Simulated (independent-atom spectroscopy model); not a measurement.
X-ray reflectivity of ZnO / CuO / GaP / Pd / MgO

Calculated: specular X-ray reflectivity by Parratt recursion with Névot-Croce roughness and Henke factors; no beam divergence or background; θ is the grazing angle of incidence, not 2θ. Photon energy 8047.8 eV; layers from the top.

| layer | density (g/cm³) | thickness (nm) | roughness of its top (nm) |
| --- | --- | --- | --- |
| ZnO | 5.52 | 1.97 | 0.38 |
| CuO | 5.91 | 31.7 | 0.66 |
| GaP | 3.96 | 2.15 | 0.72 |
| Pd | 11.85 | 10 | 0.72 |
| MgO | 3.58 | substrate | 0.74 |

(θ (°), log₁₀ R): (0.070, 0.00), (0.090, 0.00), (0.110, -0.01), (0.130, -0.01), (0.150, -0.01), (0.170, -0.01), (0.190, -0.01), (0.210, -0.01), (0.230, -0.02), (0.250, -0.02), (0.270, -0.02), (0.290, -0.03), (0.310, -0.04), (0.330, -0.10), (0.350, -1.07), (0.370, -0.21), (0.390, -0.73), (0.410, -0.37), (0.430, -0.31), (0.450, -0.62), (0.470, -0.72), (0.490, -0.52), (0.510, -0.64), (0.530, -1.12), (0.550, -1.30), (0.570, -1.11), (0.590, -1.28), (0.610, -1.93), (0.630, -3.37), (0.650, -2.80), (0.670, -2.66), (0.690, -2.01), (0.710, -1.75), (0.730, -1.85), (0.750, -2.32), (0.770, -2.29), (0.790, -1.84), (0.810, -1.74), (0.830, -1.94), (0.850, -2.47), (0.870, -2.63), (0.890, -2.26), (0.910, -2.21), (0.930, -2.49), (0.950, -3.22), (0.970, -4.34), (0.990, -3.48), (1.010, -3.34), (1.030, -3.07), (1.050, -2.82)

The reflectivity stays below one half from 0.39° on. Away from its ends the grid shows 8 minima deeper than 0.02 in log₁₀ R, and log₁₀ R is -2.8 at 1.05°.
